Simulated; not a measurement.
Consider the following.

Te$_{2}$Mo:
```cif
data_Mo2Te4
_chemical_formula_sum 'Te4 Mo2'
_space_group_name_H-M_alt 'P63/mmc'
_space_group_IT_number 194
_space_group_name_Hall '-P 6c 2c'
_cell_length_a 3.49656
_cell_length_b 3.49656
_cell_length_c 13.70052
_cell_angle_alpha 90.000
_cell_angle_beta 90.000
_cell_angle_gamma 120.000
loop_
_atom_site_label
_atom_site_type_symbol
_atom_site_symmetry_multiplicity
_atom_site_Wyckoff_symbol
_atom_site_fract_x
_atom_site_fract_y
_atom_site_fract_z
_atom_site_occupancy
Te1 Te 4 f 0.66667 0.33333 0.11736 1
Mo1 Mo 2 c 0.33333 0.66667 0.25000 1
```

This is the PBE+D3(BJ)-relaxed structure.

All from plane-wave PAW PBE+D3(BJ), unless another level is named. Estimate the hole effective mass with spin–orbit coupling.

1.1, 1.1, 3.6 mₑ (principal values).

Give the electron effective mass.

0.37, 0.41, 0.66 mₑ (principal values).

Next, the smallest direct gap on the standard path?

1.03 eV.

And the formation energy from the elements (no fitted shifts)?

-0.26 eV/atom.

Next, the band gap?

0.59 eV (indirect).

Next, the weight of the valence-edge state by species (Voronoi cells)?

Mo 66 %, Te 34 %.

Space group P6_3/mmc. Symmetry was held in the PBE+D3(BJ) relaxation. The run is not spin-polarised. The references are the lowest solids computed at this level, not always the standard phases. Spin–orbit coupling is left out wherever it is not named.

Potentials: the later of the program's two PAW sets.
